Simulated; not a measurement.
According to PBE in a plane-wave PAW code, CaO in the tetragonal phase (P4/nmm; Ca on 2c, O on 2a) relaxes to a = 4.242 Å, c = 3.400 Å. Its formation energy from the elements is -2.57 eV/atom, with no fitted shifts.

It is gapped at this level: 2.57 eV (indirect). The valence maximum lies on the M–Γ line, 58 % of the way from M and the conduction minimum at Γ. Electrons at the band edge weigh 0.40, 0.43, 0.43 mₑ (principal values). The hole mass is 0.81, 2.6, 2.8 mₑ (principal values).

The bulk modulus is 18.7 GPa.

The start of the workflow was typed in or built on a structure type; neither database checked (COD, Materials Project) lists it. It is not the phase usual at ambient conditions (space group No. 225). The cell was relaxed with PBE under the symmetry of its start; its stability against distortions is not shown here. The references are the lowest solids computed at this level, not always the standard phases (solids in place of the gases).

Potentials: the earlier of the program's two PAW sets.
